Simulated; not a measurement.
ZnGa2O4:
```
CELL_PARAMETERS angstrom
      0.00000     4.16420     4.16420
      4.16420     0.00000     4.16420
      4.16420     4.16420     0.00000
ATOMIC_POSITIONS crystal
  Zn 0.00000 0.00000 0.00000
  Zn 0.25000 0.25000 0.25000
  Ga 0.62500 0.62500 0.12500
  Ga 0.62500 0.12500 0.62500
  Ga 0.62500 0.62500 0.62500
  Ga 0.12500 0.62500 0.62500
  O  0.38661 0.84018 0.38661
  O  0.86339 0.86339 0.86339
  O  0.84018 0.38661 0.38661
  O  0.86339 0.86339 0.40982
  O  0.38661 0.38661 0.84018
  O  0.40982 0.86339 0.86339
  O  0.38661 0.38661 0.38661
  O  0.86339 0.40982 0.86339
```

Relaxed with r²SCAN. Special points in fractions of this cell's reciprocal vectors: Γ (0.000, 0.000, 0.000); X (0.500, 0.000, 0.500); U (0.625, 0.250, 0.625); K (0.375, 0.375, 0.750); L (0.500, 0.500, 0.500); W (0.500, 0.250, 0.750).

List the band energies nearest the valence-band maximum at these points for the unnamed program at the r²SCAN level (PAW).

In eV from the valence-band maximum; about four levels below and three above (degenerate sets whole), none deeper than 8.9 eV; points with the same levels are listed once.

```
k                                below                above
-  -----------------------------------  -------------------
Γ  -0.24 -0.24 -0.24 -0.18 -0.18 -0.18  3.24 6.84 6.84 6.84
X              -0.28 -0.28 -0.25 -0.25  6.83 6.83 8.61 8.61
U              -0.68 -0.59 -0.37 -0.05       7.10 7.11 7.32
L              -0.28 -0.28 -0.07 -0.07       6.08 6.25 7.97
W              -0.63 -0.63 -0.25 -0.25  7.35 7.35 7.56 7.56
```

Space group Fd-3m (spinel). The r²SCAN relaxation kept the symmetry of its start. Scalar-relativistic: spin–orbit coupling is off unless named, which matters more the heavier the elements.

Potentials: the earlier of the program's two PAW sets.
